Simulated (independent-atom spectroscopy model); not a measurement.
ErCr₂Si₂: X-ray fluorescence

Material: ErCr₂Si₂, density 6.379 g/cm³ (from a DFT-relaxed cell). Calculated with the Sherman equation for a thick sample under monochromatic light: primary fluorescence only, ideal detector. Only a fixed set of main lines is modelled (Kα, Kβ; from Sc Lℓ, Lη, Lα, Lβ1-4,6,15, Lγ1-3; from Gd Mα and Mβ, which are rough), and Siegbahn partners within 80 eV are merged at their weighted mean. Lines under 1 keV or 0.3 % are left out.

Conditions: 59.54 keV photons, incidence 90°, take-off 30° from the surface.

| energy (keV) | assignment | relative intensity | depth (μm) |
| --- | --- | --- | --- |
| 6.944 | Er Lα1,2 | 0.59 | 3.2 |
| 7.811 | Er Lβ1 | 0.47 | 4.5 |
| 48.221 | Er Kα2 | 55.0 | 110 |
| 49.128 | Er Kα1 | 100.0 | 120 |
| 55.480 | Er Kβ3 | 12.3 | 130 |
| 55.674 | Er Kβ1 | 23.8 | 130 |
| 57.150 | Er Kβ2 | 8.5 | 130 |

The depth is the 1/e sampling depth of each line in this geometry.

No peak is listed for Cr, Si: its lines are not excited, lie outside the range or fall under the cut.
